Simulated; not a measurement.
# From a trial cell to the properties of PaAl₃ (TiAl3-type structure)

The computed numbers are results of LDA, scalar-relativistic (collinear spin) in a plane-wave PAW code at 420 eV, Γ-centred 10×10×10 mesh, 0.05 eV Gaussian smearing. The datasets are the program's generated set soft_2.

The start was a prototype's sites filled with these elements, not a measured cell.

Starting cell:

```
Pa Al
1.0
    -2.09794    2.09794    4.67305
     2.09794   -2.09794    4.67305
     2.09794    2.09794   -4.67305
Pa Al
1 3
Direct
  0.00000 0.00000 0.00000
  0.50000 0.50000 0.00000
  0.75000 0.25000 0.50000
  0.25000 0.75000 0.50000
```

Starting moments (μB, in the order of the atoms): 2.0, 0.0, 0.0, 0.0.

The first steps of the search for zero pressure:

```tsv
run	level	k-mesh	kind	V (Å³/atom)	P (GPa)	gap on the mesh (eV)
1	LDA	6×6×6	fixed cell	20.57	-4.9	metal
```

In a fixed cell the atoms aren't relaxed, so its pressure can be far from that of the relaxed cell at the same volume.

(1) At which volume does LDA reach zero pressure?

Answer:

(1) 19.30 Å³/atom, about 6.2 % under the start.

The steps that followed:

```tsv
run	level	k-mesh	kind	V (Å³/atom)	P (GPa)	E − E(final) (meV/atom)	gap on the mesh (eV)
2	LDA	6×6×6	shape and atoms relaxed, volume fixed	20.57	-5.5	–	metal
3	LDA	6×6×6	shape and atoms relaxed, volume fixed	19.82	-2.4	–	metal
4	LDA	6×6×6	shape and atoms relaxed, volume fixed	19.31	-0.1	–	metal
5	LDA	10×10×10	shape and atoms relaxed, volume fixed	19.31	0.0	0.0	metal
6	LDA	10×10×10	shape and atoms relaxed, volume fixed	19.23	0.3	0.1	metal
7	LDA	10×10×10	shape and atoms relaxed, volume fixed	19.30	0.0	0.0	metal
```

Cell and atoms are those of this level's equilibrium.

The final structure (symmetry read at 0.01 Å). The structure is tetragonal, space group I4/mmm (No. 139). The conventional cell has a = 4.195 Å, b = 4.195 Å, c = 8.772 Å, α = 90.00°, β = 90.00°, γ = 90.00°. Pa (site symmetry 4/mmm) is surrounded by 12 Al at 2.97 to 3.03 Å. Around Al (site symmetry 4/mmm) lie 4 Pa at 2.97 Å and 8 Al at 3.03 Å. Al (site symmetry -4m2) has 8 Al at 2.97 to 3.03 Å and 4 Pa at 3.03 Å as nearest neighbours. (Neighbours are counted to 15 % beyond the shortest distance.)

- At the final geometry the gap, band path included, is zero (metallic) and no site carries a moment.
- The equation of state gives B0 = 93 GPa.
- Against the elements' standard states, run alike and uncorrected, the formation energy is -0.04 eV/atom.
- The runs in the table took roughly 3 core-minutes.

The equation of state has an unusual shape (B0′ outside 2.8 to 7.5), so B0 is less sure. No spin–orbit coupling, a notable omission for heavy elements. The run wasn't fully tested for a lower electronic state. The starting moments died out; a magnetic state reached from other starts isn't excluded.
